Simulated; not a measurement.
LiTaS2:
Space group P6₃/mmc (No. 194); a = 3.312 Å, b = 3.312 Å, c = 12.639 Å, α = 90.00°, β = 90.00°, γ = 120.00°

```
atom  site  symmetry       x       y       z
----  ----  --------  ------  ------  ------
S       4f       3m.  0.6667  0.3333  0.1250
Ta      2b      -6m2  0.0000  0.0000  0.2500
Li      2a      -3m.  0.0000  0.0000  0.0000
```

Relaxed at zero pressure with PBE+D3(BJ) in a plane-wave PAW code.

Q: The volume is lowered by 3 % and shape and atoms relax at that volume. What pressure results, and how do the axes share the change?

A: 3.1 GPa; a -0.8 %, b -0.8 %, c -1.4 %; the energy rises by 4 meV/atom.

Q: Give the new structure.

A: 
Space group P6₃/mmc (No. 194); a = 3.2854 Å, b = 3.2854 Å, c = 12.4625 Å, α = 90.00°, β = 90.00°, γ = 120.00°

```
atom  site  symmetry       x       y       z
----  ----  --------  ------  ------  ------
S       4f       3m.  0.6667  0.3333  0.1233
Ta      2b      -6m2  0.0000  0.0000  0.2500
Li      2a      -3m.  0.0000  0.0000  0.0000
```

The phase is kept; no other phase was compared at this pressure.

Space group P6_3/mmc. A made-up cell: these elements were put on the sites of a structure type; the Crystallography Open Database copy checked does not list it. Whether it is the stable phase at ambient conditions was not checked. Symmetry was held in the PBE+D3(BJ) relaxation; of distortions, only those at the zone centre were tested. The run is not spin-polarised. Spin–orbit coupling is left out wherever it is not named.

Potentials: the later of the program's two PAW sets.
